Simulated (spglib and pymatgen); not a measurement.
**CaAlSiH in P3m1**

Space group P3m1 (No. 156); a = 4.1433 Å, b = 4.1433 Å, c = 4.6982 Å, α = 90.00°, β = 90.00°, γ = 120.00°

```csv
atom,site,symmetry,x,y,z
Ca,1a,3m.,0.0000,0.0000,0.9999
Al,1c,3m.,0.6667,0.3333,0.4571
Si,1b,3m.,0.3333,0.6667,0.5659
H,1c,3m.,0.6667,0.3333,0.0838
```

Task: Describe the stacking of atomic layers parallel to (012) and the surface mesh of an ideal cut.

Result: Surface mesh 4.143 Å × 8.578 Å, angle 90.0°, area 35.54 Å². The stacking repeats (up to a lateral shift) every 1.965 Å. Layers (atoms within 0.1 Å grouped), per mesh:

```tsv
layer	height (Å)	atoms	gap to next (Å)
1	0.00	Si	0.40
2	0.40	Ca	0.49
3	0.88	Al	0.50
4	1.38	H	0.58
```

Coordinates from mp-568177 of the Materials Project (computed, not measured). By spglib and pymatgen, symprec 0.01 Å.
